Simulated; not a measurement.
# How far is this Cd2S from the hull?

Computed with DFT PBE, scalar-relativistic, plane waves, PAW. All cells share a 420 eV cutoff and Γ-centred k meshes spaced about 0.3 Å⁻¹ or finer (0.25 for metals, 2π included). No spin polarisation.

Energies over the elements count from the elements' standard structures at the same level, with no fitted energy shifts.

All energies are static (0 K, no zero-point motion). The reference form of S is held partly by dispersion forces, which this level lacks.

The competitors are the elements and 3 reference phases of this chemical system (from databases or known types: Cd2S, CdS, CdS2), relaxed at the same level; other known phases may be missing.

The candidate was reached from: a cell proposed by chemical analogy.

```cif
data_structure
_symmetry_space_group_name_H-M 'P-4m2'
_symmetry_Int_Tables_number 115
_cell_length_a 4.1036
_cell_length_b 4.1036
_cell_length_c 9.1248
_cell_angle_alpha 90.000
_cell_angle_beta 90.000
_cell_angle_gamma 90.000
_cell_volume 153.65
loop_
_atom_site_label
_atom_site_type_symbol
_atom_site_symmetry_multiplicity
_atom_site_Wyckoff_symbol
_atom_site_fract_x
_atom_site_fract_y
_atom_site_fract_z
_atom_site_occupancy
Cd1 Cd 2 f 0.50000 0.50000 0.34691 1
Cd2 Cd 1 a 0.00000 0.00000 0.00000 1
Cd3 Cd 1 d 0.00000 0.00000 0.50000 1
S1 S 2 g 0.00000 0.50000 0.16941 1
```

Q: Into what would it decompose?

A: Its formation energy is -0.307 eV/atom. The lowest competing mixture at this composition is this:

```
phase       space group   source  share of atoms  ΔE_f (eV/atom)
   Cd                 -  element          0.3333         -0.0060
  CdS  P6_3mc (No. 186)      COD          0.6667          -0.660
```

The lowest database cell of Cd (-0.0060) lies slightly below the reference, hence the non-zero entry.

The mixture lies at -0.442 eV/atom, and the candidate lies 135 meV/atom above it. The candidate matches no cell in the subsets of the Crystallography Open Database and the Materials Project at hand. It is metastable at best. Phonons aren't part of this comparison.
